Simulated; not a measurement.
LiCl (rock salt, space group No. 225) at seven volumes, DFT-PBEsol with PAW potentials, scaled uniformly. One row is withheld.

```csv
V (Å³/atom),P (GPa),gap on the k-mesh (eV)
14.773,4.07,6.71
15.260,2.49,6.68
15.747,1.15,6.54
16.234,0.00,6.35
16.721,-0.97,6.18
17.208,-1.80,6.02
17.695,?,?
```

Fit the shown pressures and predict the withheld one.

P = (3/2)B₀(x^(7/2) − x^(5/2))[1 + (3/4)(B′ − 4)(x − 1)] with x = (V₀/V)^(2/3). Least squares on the six rows gives V₀ = 16.236 Å³/atom, B₀ = 35.1 GPa, B′ = 4.34. At V = 17.695, x = 0.9442 and P = -2.51 GPa. The run itself gave -2.50 GPa.

Do the same for the gap.

A parabola in y = ln(V/V₀) gives E_g = 6.38 + (-5.4)y + (-18)y² eV; at y = 0.0861 that is 5.78 eV. The run gave 5.87 eV, so one smooth curve does not hold; the edges may move to other bands or points.

Space group Fm-3m (rock salt). Symmetry was held in the PBEsol relaxation.

Potentials: the later of the program's two PAW sets.
